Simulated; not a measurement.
With PBE (plane waves, PAW), ScAs in the rock salt structure (Fm-3m) relaxes to a = 5.484 Å. Sc has 6 nearest neighbours from 2.74 Å (octahedral); As has 6 nearest neighbours from 2.74 Å (octahedral). Against the elements it lies at -1.38 eV/atom, with no fitted shifts.

Electronic character: metallic (no gap).

The workflow started from a Materials Project entry (that database holds measured and hypothetical structures alike); the Crystallography Open Database files this formula in space group No. 225, but the cells were not matched. Whether it is the stable phase at ambient conditions was not checked. The PBE relaxation kept the symmetry of its start; whether a distortion lowers the energy is not shown. No spin polarisation was allowed. The references are the lowest solids computed at this level, not always the standard phases. Scalar-relativistic: spin–orbit coupling is off unless named, which matters more the heavier the elements.

Potentials: the later of the program's two PAW sets.
